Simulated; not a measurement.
Hf2F2N:
```yaml
crystal:
  lattice:
    - [3.23950, 0.00000, 0.00000]
    - [-1.61975, 2.80549, 0.00000]
    - [0.00000, 0.00000, 36.00000]
  atoms:
    - { symbol: F, position: [0.33333, 0.66667, 0.43171] }
    - { symbol: Hf, position: [0.66667, 0.33333, 0.46846] }
    - { symbol: N, position: [0.00000, 0.00000, 0.50000] }
    - { symbol: Hf, position: [0.33333, 0.66667, 0.53154] }
    - { symbol: F, position: [0.66667, 0.33333, 0.56829] }
```
Free-standing layer in the xy plane with vacuum along z and no interaction between images.

Relaxed with r²SCAN+D4. Special points in fractions of this cell's reciprocal vectors: Γ (0.000, 0.000, 0.000); M (0.500, 0.000, 0.000); K (0.333, 0.333, 0.000).

**Question.** List the band energies nearest the Fermi level at these points for plane-wave PAW r²SCAN+D4 with spin–orbit coupling.

**Answer.** In eV from the Fermi level; about four levels below and three above (degenerate sets whole), none deeper than 8.9 eV; … stands for higher levels left out; points with the same levels are listed once.

```tsv
k	below	above
Γ	-0.65 -0.65 -0.56 -0.56	0.16 0.16 0.68 0.68
M	-6.20 -6.20 -3.21 -3.21	1.83 1.83 2.37 2.37
K	-0.15 -0.15 -0.03 -0.03	2.58 2.58 …
```

Space group P-3m1 (M2XT2 MXene (fcc sites)-type). The layer was typed in or built on a layer type; whether it exists free-standing was not checked. The cell was relaxed with r²SCAN+D4 under the symmetry of its start; whether a distortion lowers the energy is not shown. The workflow began spin-polarised and lost its moments.

Potentials: the later of the program's two PAW sets.
